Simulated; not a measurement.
# All-electron single point on PbS

The cell: PbS in a typed cell, space group Fm-3m, 2 atoms, 26.33 Å³ an atom.

```
CELL_PARAMETERS angstrom
0.00000 2.97485 2.97485
2.97485 0.00000 2.97485
2.97485 2.97485 0.00000
ATOMIC_POSITIONS crystal
Pb 0.00000 0.00000 0.00000
S 0.50000 0.50000 0.50000
```

DFT with all electrons, full-potential LAPW; r2SCAN, scalar-relativistic, point nuclei, basis target 0.025 meV an atom. Sampling: 6×6×6 Γ-centred k-points, Fermi–Dirac smearing of 0.06 eV. No spin polarisation. A denser mesh would move the values somewhat. Atoms are numbered as listed.

What stress does this run give?


All forces vanish by symmetry or stay under 0.004 eV/Å.

Pressure 0.73 GPa; stress xx yy zz yz xz xy (GPa, compression positive): 0.73 0.73 0.73 0.00 0.00 0.00.

Timing: the r2SCAN single point behind this (2 atoms in its input) needed 2 min (wall time) on one thread (processor not recorded). The host was shared with other jobs. The program was a development build.
